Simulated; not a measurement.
Lu₂Se₃ and its competing phases

Computed with DFT PBE, scalar-relativistic, plane waves, PAW. All cells share a 420 eV cutoff and Γ-centred k meshes spaced at most about 0.3 Å⁻¹ (about 0.25 or finer for metals, 2π included). No spin polarisation.

Energies over the elements count from the elements' standard structures at the same level, with no fitted energy shifts.

All energies are static (0 K, no zero-point motion). The reference form of Se is held partly by dispersion forces, which this level lacks.

The competitors are the elements and 2 reference phases of this chemical system (from databases or known types: Lu2Se3, LuSe), relaxed at the same level; other known phases may be missing.

The candidate was reached from: random cell.

```
Lu Se
1.0
     7.36722    0.00000    0.00000
    -3.68361    6.38020    0.00000
     0.00000    0.00000    3.66305
Lu Se
2 3
Direct
  0.33333 0.66667 0.00000
  0.66667 0.33333 0.00000
  0.50000 0.00000 0.50000
  0.00000 0.50000 0.50000
  0.50000 0.50000 0.50000
```

Question: Where does it stand against these competitors?

Answer: Not the lowest form: another structure of the same formula lies lower. Its formation energy is -1.609 eV/atom. The lowest competing phase at this composition is this:

```csv
phase,space group,source,share of atoms,ΔE_f (eV/atom)
Lu2Se3,Fddd (No. 70),Materials Project,1.0000,-1.810
```

The candidate lies 0.20 eV/atom above this phase. The candidate matches no cell in the subsets of the Crystallography Open Database and the Materials Project at hand. A phase this far over the hull is unlikely to be made.
